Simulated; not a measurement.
WN:
```cif
data_NW
_chemical_formula_sum 'N1 W1'
_space_group_name_H-M_alt 'P 1'
_space_group_IT_number 1
_cell_length_a 3.06345
_cell_length_b 3.06345
_cell_length_c 3.06345
_cell_angle_alpha 60.000
_cell_angle_beta 60.000
_cell_angle_gamma 60.000
loop_
_space_group_symop_operation_xyz
  'x, y, z'
loop_
_atom_site_label
_atom_site_type_symbol
_atom_site_fract_x
_atom_site_fract_y
_atom_site_fract_z
_atom_site_occupancy
N1 N 0.00000 0.00000 0.00000 1
W1 W 0.50000 0.50000 0.50000 1
```

This is the r²SCAN-relaxed structure.

**Question.** All from r²SCAN (plane waves, PAW), unless another level is named. Estimate the bulk modulus (Birch–Murnaghan fit).

**Answer.** 3750 kbar.

**Question.** Next, the elastic constants (relaxed ions, GPa)?

**Answer.** C11 = 629, C12 = 249, C44 = -95.4.

Space group Fm-3m (rock salt). The cell is a constructed one: a structure type filled with these elements; the Crystallography Open Database files this formula in space group No. 225, but the cells were not matched. Whether it is the stable phase at ambient conditions was not checked. The cell was relaxed with r²SCAN under the symmetry of its start. At this level the phase is mechanically unstable. No spin polarisation was allowed. Its formation energy is positive at this level, and with a negative C44 the cell is not even metastable: a shear lowers its energy. With an odd number of electrons in the cell and no spin polarisation, the count alone makes it a metal. As this level gives no gap, shear constants depend on the k-mesh and smearing (Fermi–Dirac, 0.1 eV here). On the denser mesh and wider smearing of the elastic run this cell carries a stress of 0.3 GPa. Scalar-relativistic: spin–orbit coupling is off unless named, which matters more the heavier the elements.

Potentials: the later of the program's two PAW sets.
